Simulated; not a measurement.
# Calculated with an electronic-structure code: Rb₂WBr₆, settings compared

Run with:

```bash
dft run input.yaml --threads 1 --pin off --max-ram 2560MiB --backend cpu --events-out ev --progress --plain --runs-dir out
```

The input file (plane waves):

```yaml
crystal:
  lattice:
    - [0.0, 5.212764, 5.212764]
    - [5.212764, 0.0, 5.212764]
    - [5.212764, 5.212764, 0.0]
  atoms:
    - { symbol: Rb, position: [0.25, 0.25, 0.25] }
    - { symbol: Rb, position: [0.75, 0.75, 0.75] }
    - { symbol: Br, position: [0.75979, 0.24021, 0.24021] }
    - { symbol: Br, position: [0.24021, 0.75979, 0.24021] }
    - { symbol: Br, position: [0.24021, 0.75979, 0.75979] }
    - { symbol: Br, position: [0.75979, 0.24021, 0.75979] }
    - { symbol: Br, position: [0.24021, 0.24021, 0.75979] }
    - { symbol: Br, position: [0.75979, 0.75979, 0.24021] }
    - { symbol: W, position: [0.0, 0.0, 0.0] }
  symmetry: { tolerance: 0.0003 }
kpoints:
  mp_grid: { grid: [3, 3, 3], shift: [0, 0, 0] }
magnetization:
  spin_polarized: false
scf:
  occupations: { method: fermi_dirac, width: 0.0776 }
hamiltonian:
  pseudopotentials: { kind: paw }
  xc: r2scan
basis:
  ecutwfc: 500
output:
  forces: true
  stress: true
  eigenvalues: true
  write_density: true
  write_potential: true
  elf: true
  volumetric_format: npy
```

Origin of the cell: a database entry, scaled a little.

Output of this run (shortened):

```
Pseudopotentials: kind: paw
Pseudopotential: Rb, paw, valence charge 9, recommended cutoff 500 eV (meta_gga), Rb.paw
Pseudopotential: Br, paw, valence charge 7, recommended cutoff 500 eV (meta_gga), Br.paw
Pseudopotential: W, paw, valence charge 14, recommended cutoff 500 eV (meta_gga), W.paw
Functional definition: r2SCAN
  exchange = r2scan_x(k0 = k0, k1 = k1, a1 = a1)
  correlation = r2scan_c
Crystal: 9 atoms, lattice volume = 283.292 Å³
Basis set: ecut = 500 eV, 7239 PW (Γ), exchange–correlation on 216×216×216 points (64 copies of the dense FFT grid, shifted against one another)
Bands: 46, of which v1, the nominal top of the filled ones, is band 37 counted from 1 (36 counted from 0)
Symmetry: 48 space group operations
[… 11 lines left out …]
Initial density: superposition of atomic densities (neutral atoms: chi_scale 0, normalization atom), corrected by the library's trained network
Functional: x = r2scan, c = r2scan; τ floored in thin density (d = 2e-4 eV/Å³)
SCF iter   1: F=—  HF=-33721.129737 eV  Δρ=3.06e-3  dr2=4.90e-2  dr2_τ=5.53e-2  defer=6
SCF iter   2: F=—  HF=-33721.209996 eV  Δρ=1.78e-3  dr2=1.86e-2  dr2_τ=2.18e-4  defer=12
SCF iter   3: F=—  HF=-33721.210441 eV  Δρ=1.21e-3  dr2=1.31e-2  dr2_τ=1.48e-4  defer=12
SCF iter   4: F=—  HF=-33721.209168 eV  Δρ=8.55e-4  dr2=3.85e-3  dr2_τ=2.88e-5  defer=12
SCF iter   5: F=—  HF=-33721.208677 eV  Δρ=3.66e-4  dr2=9.68e-4  dr2_τ=2.42e-5  defer=12
SCF iter   6: F=—  HF=-33721.208551 eV  Δρ=7.39e-5  dr2=1.45e-5  dr2_τ=9.59e-7  defer=12
SCF iter   7: F=—  HF=-33721.208509 eV  Δρ=9.17e-6  dr2=1.68e-7  dr2_τ=1.75e-8  defer=12
SCF iter   8: F=-33721.208509 eV  HF=-33721.208509 eV  Δρ=1.04e-6  dr2=4.61e-9  dr2_τ=3.00e-10
SCF 1 converged in 8 iterations: F = -33721.208509 eV  dr2 = 4.61e-9
SCF converged after 8 iterations
Free energy (F): -33721.208509 eV
Harris-Foulkes:  -33721.208509 eV  (|F-HF|=5.38e-10)
Internal energy: -33721.027904 eV  (E = F + TS)
E sigma→0 (E₀):  -33721.118206 eV
Entropy (-TS):   -0.180606 eV (-20.067 meV/atom)
Fermi energy:    5.305369 eV
--- Per-component energies (eV) ---
  E_band       = -595.827009
  E_kinetic    = 1642.658016
  E_local      = -4264.008930  (includes V_loc(G=0)·N_el)
  E_nonlocal   = 766.893276
  E_hartree    = 1357.837809
  E_xc         = -2003.072550
  E_vxc        = -1248.317399  (∫ρ·V_xc dr)
  E_paw        = -27484.589623  (= ΣΔE_a)
  E_vpaw       = -272.885600  (= ΣTr[D̂ρ^β])
  E_aug_tail   = -0.000049  (compensation charges beyond the density's cutoff)
  E_vtau       = 64.160081  (kinetic-family band-sum trace: ∫τ·v_τ [+ j·A + Jᵃ·Aᵃ] dr)
  E_ewald      = -3734.914886
  E_core_change = -1.830966  (= ΣΔE_core)
  E_smearing   = -0.180606  (= −TS)
  Σ components = -33721.208509   (vs F -33721.208509, Δ=0.00e0)
--- Forces (eV/Å), atoms counted from 1 ---
  atom   1  Rb     0.000000    -0.000000     0.000000
[… 3 lines left out …]
  atom   5  Br    -0.323469    -0.000000     0.000000
  atom   6  Br    -0.000000    -0.323469     0.000000
  atom   7  Br    -0.000000    -0.000000     0.323469
  atom   8  Br    -0.000000    -0.000000    -0.323469
  atom   9  W      0.000000    -0.000000    -0.000000
  max |Σ_I F_I| component: 5.55e-17 eV/Å
--- Stress (GPa, compression-positive) ---
        1.193103       0.000000       0.000000
        0.000000       1.193103       0.000000
        0.000000      -0.000000       1.193103
  P = ⅓ Tr σ = 1.1931 GPa (11.931 kbar)
```

The same input was run again with these changes:

1. `basis.ecutrho_ratio` default → 8
2. `kpoints.mp_grid.shift` [0, 0, 0] → [0.5, 0.5, 0.5]
3. `scf.n_extra_bands` default → 4
4. `scf.occupations` { method: fermi_dirac, width: 0.0776 } → { method: fixed }; `scf.max_iter` default → 80

| run | end | SCF iterations | P (GPa) | max force component (eV/Å) | moment (μB) | ΔE(σ→0) (meV/atom) |
| --- | --- | --- | --- | --- | --- | --- |
| base | converged | 8 | 1.19 | 0.323 | – | 0 |
| 1 | converged | 8 | 1.19 | 0.323 | – | 0.00 |
| 2 | converged | 9 | 1.25 | 0.326 | – | 2.98 |
| 3 | converged | 8 | 1.19 | 0.323 | – | 0.00 |
| 4 | converged | 7 | 1.13 | 0.306 | – | 5.12 |

Energies are compared only where functional, datasets, charge and starting cell are the same.

Not properties of the system: run 4 (fixed occupations whatever the gap).

Caveats of the base run: no moments, though an odd count or open d shells may carry them; no spin-orbit coupling, though heavy elements are present; the k mesh is coarse if the cell is a metal.

Run 2: the k mesh keeps only part of the crystal's symmetry.

Time of the base run: 24 s on 1 thread of Arm Neoverse V1 (shared host), peak memory 1.1 GiB, from the program's own first density.
